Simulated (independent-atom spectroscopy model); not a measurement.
## Electron backscattering and penetration of Sr₂CoSe₃O₉

Material: Sr₂CoSe₃O₉, density 4.299 g/cm³ (from a DFT-relaxed cell). Monte Carlo simulation with 6000 electron tracks, free-atom Dirac elastic cross sections and the Joy-Luo stopping power; no straggling, secondaries or channelling.

Input settings:

```yaml
task: "sem"
elements: ["Sr", "Co", "Se", "O"]
counts: [2, 1, 3, 9]
density: 4.299   # g/cm^3
beam_energy: [2, 5, 25]   # keV
tilt: 0   # deg
```

Beam tilt 0° from the normal.

```
beam (keV)  backscatter coefficient  mean exit energy / beam energy  depth holding 99 % of tracks (nm)  median deposition depth (nm)  radius holding 90 % of exits (nm)
         2                     0.27                            0.68                                 57                            18                                 28
         5                     0.27                            0.67                                220                            73                                120
        25                     0.26                            0.67                               3100                          1000                               1800
```

Run: 1.1 s of CPU time on 1 thread of Intel(R) Xeon(R) Processor @ 2.60GHz (shared host), peak memory 0.87 GiB.
